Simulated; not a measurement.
The relaxed structure here is a generated cell of Al: the first start was made by placing the elements on the sites of a structure type, and the end was not matched to a known phase here, so it may be hypothetical. Known forms of Al include space group No. 225.

The end point of a relaxation of Al. Space group P6/mmm (No. 191). All values below come from PBEsol (plane waves to 420 eV, PAW, scalar-relativistic).

Space group P6/mmm (No. 191); a = 4.512 Å, b = 4.512 Å, c = 2.727 Å, α = 90.00°, β = 90.00°, γ = 120.00°

| atom | site | symmetry | x | y | z |
|---|---|---|---|---|---|
| Al | 2c | -6m2 | 0.3333 | 0.6667 | 0.0000 |

For Al, the volume per atom comes out as 24.04 Å³ and the density is 1.86 g/cm³. The band gap is no gap (metallic) and the density of states at the Fermi level is about 0.33 states/eV/atom (0.05 eV Fermi–Dirac broadening, 12×12×17 k-mesh). The shortest distances comes out as Al–Al 2.61 Å. The k-mesh is 12×12×17.

Band energies at high-symmetry points (eV from the Fermi level; labels of this space group; no spin-orbit coupling), from −5 eV up to 1.8 eV:

| point | energies |
|---|---|
| Γ | -0.91 -0.91 -0.53 |
| M | -2.01 0.01 |
| K | -3.48 |
| A | -4.48 -3.67 |
| L | -2.81 -2.24 -1.62 -0.87 1.46 |
| H | -2.05 -2.05 -1.52 -1.52 0.20 |

No spin polarisation in the result.

The run could not lose the symmetry of its start: the end is stationary, and may be a saddle point rather than a minimum.
